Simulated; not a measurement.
With PBE in a plane-wave PAW code, TmTe in the rock salt structure (Fm-3m) relaxes to a = 6.289 Å. Te has 6 nearest neighbours from 3.14 Å (octahedral); Tm has 6 nearest neighbours from 3.14 Å (octahedral).

Electronic character: metallic (no gap). The magnetic state found is ferromagnetic. The net moment is 0.56 μB per atom.

The workflow started from an entry of the Crystallography Open Database (COD). Its standing as an ambient phase is unchecked. The PBE relaxation kept the symmetry of its start; its stability against distortions is not shown here. The final state is ferromagnetic, chosen from 3 collinear starts compared on coarse meshes (ties went to the first, and starts can fall back to one state), not a proven ground state. The 4f shell is in the valence, and the state reached may lie above the lowest one. The program gave a warning on the electronic state, which may not be the lowest. No Hubbard U is applied. Scalar-relativistic: spin–orbit coupling is off unless named, which matters more the heavier the elements.

Potentials: the later of the program's two PAW sets.
